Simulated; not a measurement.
TiAs$_{4}$Si$_{2}$:
```
CELL_PARAMETERS angstrom
      3.67289     0.00000     0.00000
     -1.83644     3.18081     0.00000
      0.00000     0.00000    46.00000
ATOMIC_POSITIONS crystal
  As 0.33333 0.66667 0.39535
  Si 0.66667 0.33333 0.41834
  As 0.66667 0.33333 0.46851
  Ti 0.00000 0.00000 0.50000
  As 0.33333 0.66667 0.53149
  Si 0.33333 0.66667 0.58166
  As 0.66667 0.33333 0.60465
```
Free-standing layer in the xy plane with vacuum along z and no interaction between images.

Relaxed with r²SCAN+D4. Special points in fractions of this cell's reciprocal vectors: Γ (0.000, 0.000, 0.000); M (0.500, 0.000, 0.000); K (0.333, 0.333, 0.000).

Task: List the band energies nearest the Fermi level at these points for the unnamed program at the r²SCAN+D4 level (PAW).

Result: In eV from the Fermi level; about four levels below and three above (degenerate sets whole), none deeper than 8.9 eV; points with the same levels are listed once. The layer is a metal in this run: bands cross the Fermi level away from these points, so the levels below don't bound a gap.

```
k                          below           above
-  -----------------------------  --------------
Γ        -1.49 -1.49 -1.37 -1.37  0.50 0.57 0.57
M        -1.93 -1.55 -0.70 -0.22  1.29 1.37 1.39
K  -3.59 -3.59 -2.25 -1.99 -1.99  1.09 1.09 1.20
```

Space group P-3m1 (MA2Z4 (octahedral core, outer Z over the far inner Z)-type). The layer was typed in or built on a layer type; whether it exists free-standing was not checked. The r²SCAN+D4 relaxation kept the symmetry of its start; its stability against distortions is not shown here. The run is not spin-polarised. Scalar-relativistic: spin–orbit coupling is off unless named, which matters more the heavier the elements.

Potentials: the later of the program's two PAW sets.
